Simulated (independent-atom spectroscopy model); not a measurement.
Model calculation of the angle-resolved photoelectron peak ratio of a uniform film on a substrate, with effective attenuation lengths from TPP-2M inelastic mean free paths (nominal band gaps) corrected for elastic scattering by the single-scattering albedo, Dirac-Hartree-Slater cross sections, magic-angle geometry in the dipole approximation. Angles are from the surface normal. Film Ta (16.64 g/cm³) on SiO₂ (2.2 g/cm³), photon energy 9251.7 eV, peaks Ta 3p3/2 (film) and Si 1s (substrate).

Attenuation lengths: 6.67 nm for the film peak in the film, 6.98 nm for the substrate peak in the film and 15.2 nm in the substrate.

Q: The model is R = R∞·[1 − exp(−d/(L_f cos θ))]/exp(−d/(L_s cos θ)), with L_f and L_s the lengths of the film and substrate peaks in the film, and R∞ = 5.099 the ratio of the two bulk signals. How thick is the film?

```tsv
emission angle (°)	film/substrate ratio
0	62.6
10	65.4
20	74.8
30	95.6
40	143
45	191
50	277
```

A: d = 18 nm. At normal emission 1 − exp(−d/L_f) = 0.933 and exp(−d/L_s) = 0.0759, which gives R ≈ 62.6.
